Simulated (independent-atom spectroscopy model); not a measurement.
Simulated: specular X-ray reflectivity by Parratt recursion with Névot-Croce roughness and Henke factors; no beam divergence or background; θ is the grazing angle of incidence, not 2θ. Photon energy 8047.8 eV (λ = 1.5406 Å).

Problem. A film of SiC lies on InP (density 4.81 g/cm³, roughness 0.28 nm). What thickness, density and surface roughness give this curve?

| θ (°) | log₁₀ R |
| --- | --- |
| 0.1 | -0.01 |
| 0.15 | -0.01 |
| 0.2 | -0.02 |
| 0.25 | -0.05 |
| 0.3 | -0.56 |
| 0.35 | -2.75 |
| 0.4 | -1.89 |
| 0.45 | -1.85 |
| 0.5 | -2.01 |
| 0.55 | -2.29 |
| 0.6 | -2.71 |
| 0.65 | -3.33 |
| 0.7 | -3.95 |
| 0.75 | -3.59 |
| 0.8 | -3.35 |
| 0.85 | -3.31 |
| 0.9 | -3.40 |
| 0.95 | -3.62 |
| 1 | -4.00 |
| 1.05 | -4.68 |
| 1.1 | -6.28 |
| 1.15 | -4.85 |
| 1.2 | -4.46 |
| 1.25 | -4.35 |
| 1.3 | -4.39 |
| 1.35 | -4.56 |
| 1.4 | -4.87 |
| 1.45 | -5.36 |
| 1.5 | -5.95 |
| 1.55 | -5.66 |
| 1.6 | -5.33 |
| 1.65 | -5.20 |
| 1.7 | -5.21 |
| 1.75 | -5.31 |
| 1.8 | -5.50 |
| 1.85 | -5.75 |
| 1.9 | -5.95 |
| 1.95 | -5.98 |
| 2 | -5.91 |
| 2.05 | -5.85 |

Solution. The curve was made with thickness 10.5 nm, density 3.04 g/cm³ and roughness 0.85 nm. In a fit the fringe spacing fixes the thickness, the fringe contrast the density (the film is lighter than the substrate, whose critical angle can dominate), and the decay at high angle the roughness. Three successive clear minima on this grid, from 1.1° to 1.95°, give λ/(2Δsin θ) ≈ 10 nm without a refraction correction.
